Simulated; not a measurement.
An input:

Input:
```yaml
crystal:
  lattice:
    - [3.7565746257, 0.0, 0.0]
    - [0.0, 3.7565746257, 0.0]
    - [0.0, 0.0, 3.7565746257]
  atoms:
    - { symbol: Y, position: [0.5, 0.5, 0.5] }
    - { symbol: In, position: [0.0, 0.0, 0.0] }
kpoints:
  mp_grid: { grid: [11, 11, 11] }
hamiltonian:
  xc: r2scan
  pseudopotentials: { kind: paw }
scf:
  occupations: { method: gaussian, width: 0.1 }
relax:
  f_tol: 0.01
  max_steps: 60
  cell: { stress_tol: 0.008 }
output: { eigenvalues: true }
```

**Question.** How many symmetry operations and irreducible k-points will the run report?

**Answer.** 48 operations, 56 of 1331 k-points.

**Question.** With a cutoff of 500 eV, how many plane waves at Γ?

**Answer.** 1357.

It took very roughly 25 core-seconds on shared server cores.

Space group Pm-3m (CsCl type). The first step of the workflow began from a Materials Project structure, measured or hypothetical; the Crystallography Open Database files this formula in space group No. 221, but the cells were not matched. Its standing as an ambient phase is unchecked. The cell was relaxed with r²SCAN under the symmetry of its start; whether a distortion lowers the energy is not shown. The run is not spin-polarised.

Potentials: the later of the program's two PAW sets.

The program is a plane-wave DFT code.
